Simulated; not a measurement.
Problem. In₂Pt (fluorite or antifluorite type, space group No. 225) is relaxed with DFT-PBE with PAW potentials. What lattice parameters of the conventional cell result?

Solution. a = 6.478 Å.

Space group Fm-3m (fluorite or antifluorite type). The workflow started from an entry of the Crystallography Open Database (COD). Its standing as an ambient phase is unchecked. Symmetry was held in the PBE relaxation; its stability against distortions is not shown here. No spin polarisation was allowed. Spin–orbit coupling is left out wherever it is not named.

Potentials: the later of the program's two PAW sets.
